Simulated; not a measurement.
AuCu3-type AcGa3

The computed numbers are results of PBEsol, scalar-relativistic (no spin polarisation) in a plane-wave PAW code at 600 eV, Γ-centred 8×8×8 mesh, 0.05 eV Gaussian smearing; PAW files: the program's generated set soft_2.

```cif
data_structure
_symmetry_space_group_name_H-M 'Pm-3m'
_symmetry_Int_Tables_number 221
_cell_length_a 4.5462
_cell_length_b 4.5462
_cell_length_c 4.5462
_cell_angle_alpha 90.000
_cell_angle_beta 90.000
_cell_angle_gamma 90.000
_cell_volume 93.96
loop_
_atom_site_label
_atom_site_type_symbol
_atom_site_symmetry_multiplicity
_atom_site_Wyckoff_symbol
_atom_site_fract_x
_atom_site_fract_y
_atom_site_fract_z
_atom_site_occupancy
Ac1 Ac 1 a 0.00000 0.00000 0.00000 1
Ga1 Ga 3 c 0.00000 0.50000 0.50000 1
```

The cell came from substitution into a structure type; no database entry of this phase was matched, which doesn't show that none exists.

Question: Which orbitals carry the states at the Fermi level, and how many states are there?

Answer: Within 0.1 eV of it: Ga 4p 52 %, Ac 6d 29 %, Ga 4s 9 % (shares among the projected shells; no valence p shell of Ac is among them). The Fermi level sits on a steep edge: the density of states is 3.2, 2.0 and 1.4 states/eV per cell at −0.1, 0 and +0.1 eV.

Density of states (tetrahedra, averaged over 0.4 eV; states/eV per cell of 4 atoms; energy in eV from the Fermi level; projections on Löwdin-orthogonalised atomic orbitals, summed over sites):

```tsv
E	total	Ga 4p	Ac 6d	Ac 5f	Ga 4s	Ac 7s
-7.65	0.5	0.1	0.0	0.0	0.2	0.1
-7.25	0.7	0.2	0.0	0.0	0.3	0.1
-6.85	1.1	0.3	0.1	0.0	0.5	0.1
-6.45	1.7	0.5	0.3	0.0	0.8	0.0
-6.05	0.7	0.2	0.1	0.0	0.3	0.0
-5.65	0.8	0.2	0.1	0.0	0.4	0.0
-5.25	2.6	0.4	0.5	0.1	1.4	0.1
-4.85	2.0	0.3	0.3	0.1	1.2	0.0
-4.45	1.8	0.3	0.3	0.1	1.0	0.0
-4.05	1.2	0.2	0.3	0.1	0.7	0.0
-3.65	0.9	0.1	0.2	0.1	0.5	0.0
-3.25	0.3	0.0	0.0	0.0	0.2	0.0
-2.85	0.2	0.1	0.0	0.0	0.0	0.0
-2.45	0.7	0.5	0.1	0.0	0.0	0.0
-2.05	1.5	0.9	0.3	0.1	0.1	0.1
-1.65	1.3	0.7	0.3	0.1	0.1	0.0
-1.25	2.9	1.7	0.9	0.1	0.1	0.0
-0.85	3.2	1.8	1.1	0.1	0.1	0.0
-0.45	3.3	1.9	0.9	0.1	0.1	0.0
-0.05	2.5	1.3	0.8	0.2	0.2	0.0
0.35	1.7	0.9	0.4	0.2	0.2	0.0
0.75	2.2	1.2	0.5	0.2	0.3	0.0
1.15	1.3	0.7	0.3	0.2	0.1	0.0
1.55	2.4	1.2	0.5	0.4	0.2	0.0
1.95	2.1	1.1	0.4	0.4	0.2	0.0
2.35	2.6	1.2	0.4	0.5	0.2	0.0
2.75	1.8	0.8	0.3	0.4	0.1	0.0
3.15	2.1	1.0	0.5	0.4	0.2	0.0
3.55	2.5	0.9	1.0	0.4	0.2	0.0
3.95	3.3	0.9	1.3	0.6	0.2	0.1
4.35	3.4	0.8	1.2	0.8	0.3	0.1
4.75	4.9	1.1	1.5	1.5	0.3	0.2
5.15	4.5	1.0	1.1	1.8	0.2	0.1
5.55	5.5	0.8	0.9	3.1	0.2	0.1
5.95	7.4	0.9	0.9	4.9	0.2	0.2
```

These numbers lack spin–orbit coupling.

Run time: the PBEsol single point behind this (4 atoms in its input) took 23 s of wall time on 4 threads (processor not recorded). The program was a development build.
